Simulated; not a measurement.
The relaxed structure here is a generated cell of GaAs: the first start was made by placing the elements on the sites of a structure type, and the end was not matched to a known phase here, so it may be hypothetical. Known forms of GaAs include space group No. 216.

One stationary structure of GaAs. All values below come from PBEsol (plane waves to 420 eV, PAW, scalar-relativistic).

```
CELL_PARAMETERS angstrom
      3.30619     0.00000     0.00000
      0.00000     3.30619     0.00000
      0.00000     0.00000     3.30619
ATOMIC_POSITIONS crystal
  Ga 0.00000 0.00000 0.00000
  As 0.50000 0.50000 0.50000
```

Determine the symmetry and give the standard cell with its independent sites.

Space group Pm-3m (No. 221); a = 3.3062 Å, b = 3.3062 Å, c = 3.3062 Å, α = 90.00°, β = 90.00°, γ = 90.00°

```tsv
atom	site	symmetry	x	y	z
Ga	1a	m-3m	0.0000	0.0000	0.0000
As	1b	m-3m	0.5000	0.5000	0.5000
```

This is the CsCl type.

Give the shortest distances between elements (the closest pairs, up to four, under 3.6 Å).

As–Ga 2.86 Å; Ga–Ga 3.31 Å; As–As 3.31 Å.

```yaml
volume_per_atom: 18.07 Å³
band_gap: no gap (metallic)
Density of states at the Fermi level: about 0.67 states/eV/atom (0.05 eV Fermi–Dirac broadening, 14×14×14 k-mesh)
```

No spin polarisation in the result.

The run could not lose the symmetry of its start, so the end can be a saddle point.

All atoms sit on sites fixed by symmetry, so only the cell could relax.
